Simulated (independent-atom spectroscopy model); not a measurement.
Simulated for a thin foil from relativistic binary-encounter-Bethe cross sections with tabulated yields, Coster-Kronig feeding and branching; no absorption or detector response. Only a fixed set of main lines is modelled (Kα, Kβ; from Sc Lℓ, Lη, Lα, Lβ1-4,6,15, Lγ1-3; from Gd Mα and Mβ, which are rough), and Siegbahn partners within 80 eV are merged at their weighted mean. Lines under 0.5 % are left out. Conditions: 100 keV beam, spectrum up to 20 keV.

Q: Which composition gives this spectrum?

```tsv
energy (keV)	relative intensity
0.556	2.4
0.568	0.70
0.637	17.9
0.648	5.5
0.720	1.1
0.743	7.4
0.760	1.9
0.851	100.0
0.868	27.5
0.940	5.3
4.289	0.92
4.838	23.4
5.263	10.3
5.276	1.6
5.363	2.4
5.613	3.8
5.895	25.4
6.054	1.7
6.335	0.92
6.490	3.4
7.472	93.6
8.265	12.7
```

In this model the signal per atom, relative to the largest, is 1.00 for the peak at 5.895, 0.986 for the peak at 0.851, 0.924 for the peak at 4.838.

A. CeMnNi₄
B. Ce₂Mn₂Ni₃
C. Ce₂MnNi₃
D. Ce₂MnNi₆

A: A. Assignments: 0.556 Mn Lℓ, 0.568 Mn Lη, 0.637 Mn Lα1,2, 0.648 Mn Lβ1, 0.720 Mn Lβ3,4, 0.743 Ni Lℓ, 0.760 Ni Lη, 0.851 Ni Lα1,2, 0.868 Ni Lβ1, 0.940 Ni Lβ3,4, 4.289 Ce Lℓ, 4.838 Ce Lα1,2, 5.263 Ce Lβ1, 5.276 Ce Lβ4, 5.363 Ce Lβ3, 5.613 Ce Lβ2,15, 5.895 Mn Kα1,2, 6.054 Ce Lγ1, 6.335 Ce Lγ2,3, 6.490 Mn Kβ1,3, 7.472 Ni Kα1,2, 8.265 Ni Kβ1,3. Intensity over signal per atom gives Mn 25.4/1.00 ≈ 25, Ni 100.0/0.986 ≈ 100, Ce 23.4/0.924 ≈ 25, in the ratio 1 : 4 : 1.
